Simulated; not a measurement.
Tl3CrF6:
```xyz
10
Lattice="0.0000 4.4772 4.4772 4.4772 0.0000 4.4772 4.4772 4.4772 0.0000" Properties=species:S:1:pos:R:3 pbc="T T T"
Cr     0.0000     0.0000     0.0000
Tl     2.2386     2.2386     2.2386
Tl     6.7158     6.7158     6.7158
Tl     4.4772     4.4772     4.4772
F      1.9036     4.4772     4.4772
F      7.0508     4.4772     4.4772
F      4.4772     1.9036     4.4772
F      4.4772     7.0508     4.4772
F      4.4772     4.4772     1.9036
F      4.4772     4.4772     7.0508
```
The run started spin-polarised and ended ferromagnetic.

Relaxed with r²SCAN+D4. Special points in fractions of this cell's reciprocal vectors: Γ (0.000, 0.000, 0.000); X (0.500, 0.000, 0.500); U (0.625, 0.250, 0.625); K (0.375, 0.375, 0.750); L (0.500, 0.500, 0.500); W (0.500, 0.250, 0.750).

Problem. List the band energies nearest the valence-band maximum at these points for r²SCAN+D4 in a plane-wave PAW code.

Solution. In eV from the valence-band maximum; about four levels below and three above (degenerate sets whole), none deeper than 8.9 eV; points with the same levels are listed once.

```tsv
k	below	above
Γ ↑	-1.18 -0.16 -0.16 -0.16	3.98 3.98 4.52 4.52 4.52
X ↑	-1.71 -0.01 -0.01 0.00	3.28 3.28 3.41
U ↑	-1.41 -0.03 -0.01 -0.01	2.97 3.23 3.99
L ↑	-0.87 -0.09 -0.09 -0.01	3.29 3.29 3.69
W ↑	-1.38 -0.01 -0.01 -0.01	2.62 3.95 3.99
Γ ↓	-3.06 -3.06 -3.06 -1.14	4.07 4.07 4.07
X ↓	-3.05 -2.83 -2.41 -1.56	3.30 3.30 3.44
U ↓	-3.10 -2.71 -2.50 -1.31	3.00 3.42 4.07
L ↓	-3.13 -3.13 -2.62 -0.87	3.57 3.75 3.75
W ↓	-3.14 -3.14 -2.57 -2.57 -1.29	2.73 4.02 4.15 4.15
```

Space group Fm-3m. The workflow started from a Materials Project entry (that database holds measured and hypothetical structures alike); the Crystallography Open Database copy checked does not list it. Its standing as an ambient phase is unchecked. Symmetry was held in the r²SCAN+D4 relaxation; its stability against distortions is not shown here. Magnetic state: ferromagnetic, chosen from 3 collinear starts compared on coarse meshes (ties went to the first, and starts can fall back to one state), not a proven ground state. Other orbital occupations within this spin state were not tried. No Hubbard U is applied. Spin–orbit coupling is left out wherever it is not named.

Potentials: the later of the program's two PAW sets.
